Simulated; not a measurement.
According to DFT-PBE+D3(BJ) with PAW potentials, Ge2Sb2TeSe4 in the trigonal phase (P-3m1; Pearson symbol hP9) relaxes to a = 4.014 Å, c = 16.831 Å. Te has 6 nearest neighbours from 3.12 Å (octahedral). Its formation energy from the elements is -0.19 eV/atom, with no fitted shifts.

Electronic character: metallic (no gap).

The start of the workflow was typed in or built on a structure type; neither database checked (COD, Materials Project) lists it. Whether it is the stable phase at ambient conditions was not checked. Symmetry was held in the PBE+D3(BJ) relaxation; its stability against distortions is not shown here. The references are the lowest solids computed at this level, not always the standard phases. Spin–orbit coupling is left out wherever it is not named.

Potentials: the earlier of the program's two PAW sets.
